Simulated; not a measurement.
# PaIr₃ in the TiAl3-type structure

Method: PBEsol, scalar-relativistic; collinear spin; PAW, 420 eV, 10×10×10 k-mesh, Gaussian smearing of 0.05 eV. The datasets are the program's generated set soft_2.

```
Pa Ir
1.0
    -2.02385    2.02385    4.06211
     2.02385   -2.02385    4.06211
     2.02385    2.02385   -4.06211
Pa Ir
1 3
Cartesian
  0.0000 0.0000 0.0000
  0.0000 0.0000 4.0621
  0.0000 2.0238 2.0311
  2.0238 0.0000 2.0311
```

The start was a prototype's sites filled with these elements. The Crystallography Open Database lists the compound in space group Pm-3m, so this is a trial structure.

Magnetic state: non-magnetic, site spin moments none.

Cell and atoms are those of this level's equilibrium.

The cell has space group I4/mmm (read at 0.01 Å). In it the stress is -0.04, -0.04, 0.08, 0.00, 0.00, 0.00 GPa, so the shape isn't fully relaxed, and the largest force component 0.000 eV/Å. Each change below starts from this cell, without further relaxation. Stress is in GPa, positive in compression, in the order xx, yy, zz, yz, xz, xy; energies are counted from the cell above and are free energies with the smearing's entropy, which match forces and stress in a metal.

Question: What happens when atom 2 (Ir) is moved by 0.12 Å along x?

Answer: The energy changes by 42.2 meV per cell, and the force on it along the shift is -0.729 eV/Å (−F/u = 6.08 eV/Å²). Stress: 1.09, 0.70, 0.48, 0.00, 0.00, 0.00.
```
atom  Fx (eV/Å)     Fy      Fz
 Pa1      0.797  0.000   0.000
 Ir2     -0.729  0.000   0.000
 Ir3     -0.034  0.000   0.026
 Ir4     -0.034  0.000  -0.026
```
In a harmonic crystal the energy would rise by −½F·u = ½ × 6.08 × 0.12² eV = 43.7 meV, close to the run's value; the rest is anharmonic or numerical.

Question: What stress follows from an engineering strain of 3 % in yz, atoms carried along?

Answer: -0.03, 0.23, 0.46, -3.43, 0.00, 0.00 GPa; the energy changes by 21.4 meV per cell.
```tsv
atom	Fx (eV/Å)	Fy	Fz
Pa1	0.000	0.000	0.000
Ir2	0.000	0.000	0.000
Ir3	0.000	-0.054	-0.018
Ir4	0.000	0.054	0.018
```
The change of the stress over the strain gives a clamped-atom stiffness of about 114 GPa for this component.
In a harmonic crystal the energy would rise by V(½Cε² − σ₀ε), with σ₀ the stress of the unstrained cell, = 21.4 meV, which matches.

Scalar-relativistic only: spin–orbit splittings of the heavy atoms' levels are missing. The run wasn't fully tested for a lower electronic state. The starting moments died out; a magnetic state reached from other starts isn't excluded.

Time and hardware: 3 timed runs behind this (inputs of 4 atoms) needed 21 to 33 s of wall time each, on 4 threads (processor not recorded). The program was a development build.
